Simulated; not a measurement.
An input:

Input:
```yaml
crystal:
  lattice:
    - [0.0, 2.5749676399, 2.5749676399]
    - [2.5749676399, 0.0, 2.5749676399]
    - [2.5749676399, 2.5749676399, 0.0]
  atoms:
    - { symbol: Li, position: [0.0, 0.0, 0.0] }
    - { symbol: Cl, position: [0.5, 0.5, 0.5] }
kpoints:
  mp_grid: { grid: [9, 9, 9] }
  band_path:
    path:
      - [[0.0, 0.0, 0.0], [0.5, 0.0, 0.5], [0.625, 0.25, 0.625]]  # Γ-X-U
      - [[0.375, 0.375, 0.75], [0.0, 0.0, 0.0], [0.5, 0.5, 0.5], [0.5, 0.25, 0.75], [0.5, 0.0, 0.5]]  # K-Γ-L-W-X
      - [VBM, CBM]
    npoints: 18
basis: { xc_grid: 2 }
hamiltonian:
  xc: pbe
  pseudopotentials: { kind: paw }
scf:
  n_extra_bands: 8
  convergence: { dr2_threshold: 0.0000000001 }
  occupations: { method: fixed }
checkpoint: { write: static.run }
output:
  forces: true
  stress: true
  eigenvalues: true
  cutoff_correction: 700 eV
  dos:
    e_range: [-15.0, 12.0]
    de: 0.05
    nscf_kmesh: { grid: [14, 14, 14] }
    projected: { site_lists: { cell: [Cl, Li] } }
```

Q: How many symmetry operations and irreducible k-points will the run report?

A: 48 operations, 35 of 729 k-points.

Q: With a cutoff of 420 eV, how many plane waves at Γ?

A: 645.

It took roughly 5 core-seconds on shared server cores.

Space group Fm-3m (rock salt). Symmetry was held in the PBE relaxation.

Potentials: the later of the program's two PAW sets.

The program is a plane-wave DFT code.
